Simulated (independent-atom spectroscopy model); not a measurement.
**X-ray reflectivity of Fe / GaAs**

Model calculation of the specular X-ray reflectivity by Parratt recursion with Névot-Croce roughness and Henke factors; no beam divergence or background; θ is the grazing angle of incidence, not 2θ. Photon energy 6930.3 eV; layers from the top.

```tsv
layer	density (g/cm³)	thickness (nm)	roughness of its top (nm)
Fe	7.36	1.96	0.41
GaAs	5.32	substrate	0.65
```

```
θ (°)  log₁₀ R
  0.1    -0.01
 0.15    -0.01
  0.2    -0.02
 0.25    -0.02
  0.3    -0.04
 0.35    -0.11
  0.4    -0.73
 0.45    -1.09
  0.5    -1.34
 0.55    -1.55
  0.6    -1.72
 0.65    -1.87
  0.7    -2.00
 0.75    -2.13
  0.8    -2.24
 0.85    -2.35
  0.9    -2.46
 0.95    -2.56
    1    -2.65
 1.05    -2.75
  1.1    -2.84
 1.15    -2.93
  1.2    -3.02
 1.25    -3.10
  1.3    -3.19
 1.35    -3.28
  1.4    -3.36
 1.45    -3.45
  1.5    -3.53
 1.55    -3.62
  1.6    -3.70
 1.65    -3.79
  1.7    -3.87
 1.75    -3.95
  1.8    -4.04
 1.85    -4.12
  1.9    -4.20
 1.95    -4.28
    2    -4.36
 2.05    -4.44
  2.1    -4.51
 2.15    -4.59
  2.2    -4.66
 2.25    -4.73
  2.3    -4.80
 2.35    -4.87
  2.4    -4.94
 2.45    -5.00
  2.5    -5.06
 2.55    -5.13
  2.6    -5.19
 2.65    -5.25
  2.7    -5.30
 2.75    -5.36
  2.8    -5.42
 2.85    -5.48
  2.9    -5.53
 2.95    -5.59
    3    -5.65
 3.05    -5.70
```

The reflectivity stays below one half from 0.4° on. Away from its ends the grid shows no minima deeper than 0.02 in log₁₀ R, and log₁₀ R is -5.7 at 3.05°.
